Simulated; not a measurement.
hypothetical AlRu2C (space group P6_3/mmc)

```
AlRu2C
1.0
    2.90336     0.00000     0.00000
   -1.45168     2.51438     0.00000
    0.00000     0.00000    13.36697
Al Ru C
2 4 2
Cartesian
  1.45168   0.83813   3.34174
  0.00000   1.67625  10.02523
  0.00000   1.67625   5.41242
  1.45168   0.83813   7.95455
  1.45168   0.83813  12.09590
  0.00000   1.67625   1.27107
  0.00000   0.00000   6.68348
  0.00000   0.00000   0.00000
```

The slice is a (0001) plane (indices of the conventional cell) through the point (0.333, 0.667, 0.405) (fractional), spanned by u = [110] and v = [1 -1 0] in vectors of this cell: u (2.90 Å) and v (5.03 Å, at 90° to u). It covers one period; positions are fractions (u, v).

All values below come from PBE (plane waves to 420 eV, PAW, scalar-relativistic). k mesh 18×18×4. Inside the PAW spheres the values are not all-electron values, and peaks at nuclei hang on which shells count as valence. AlRu2C is run without spin polarisation. AlRu2C was placed on the given prototype; in this space group it isn't among the measured cells at hand, so it is a hypothetical phase, unless it forms under other conditions. AlRu2C was relaxed with its symmetry unable to fall.

Question: Sketch the electrostatic potential energy of an electron, from the cell's mean on this plane as a map.

Answer: 
```tsv
v \ u	0.00	0.14	0.29	0.43	0.57	0.71	0.86
0.88	x	x	<4.0	11.2	11.2	<4.0	x
0.75	9.0	9.8	10.3	9.5	9.5	10.3	9.8
0.62	11.6	8.2	x	x	x	x	8.2
0.50	10.3	<4.0	x	x	x	x	<4.0
0.38	12.0	8.4	x	x	x	x	8.4
0.25	9.3	10.0	10.2	9.3	9.3	10.2	10.0
0.12	x	x	<4.0	10.8	10.8	<4.0	x
0.00	x	x	x	8.7	8.7	x	x
```

Values: electrostatic potential energy of an electron, from the cell's mean, in eV. Points within 0.9 Å of a nucleus are blanked (x), as the pseudised field means little there. Values under 4 eV are set to 4. The zero, the cell's mean, hangs on the PAW cores.
